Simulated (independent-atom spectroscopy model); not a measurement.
Model calculation of the refractive index n = 1 − δ + i β from Henke atomic scattering factors, independent atoms; the tables cover 30 eV to 30 keV.

The intended calculation: Nd₃BiRu₄O₁₄, density 7.387 g/cm³, photon energy 1253.6 eV.

Q: This was typed. What does the program do?

```yaml
formula: Nd3BiRu4O14
density: 0.7387   # g/cm3
photon_energy: 1253.6   # eV
```

A: It runs and returns δ = 6.631e-05, β = 2.467e-05. The density was typed ten times too small, and δ and β scale with it. The sound input gives δ = 6.631e-04 and β = 2.467e-04.
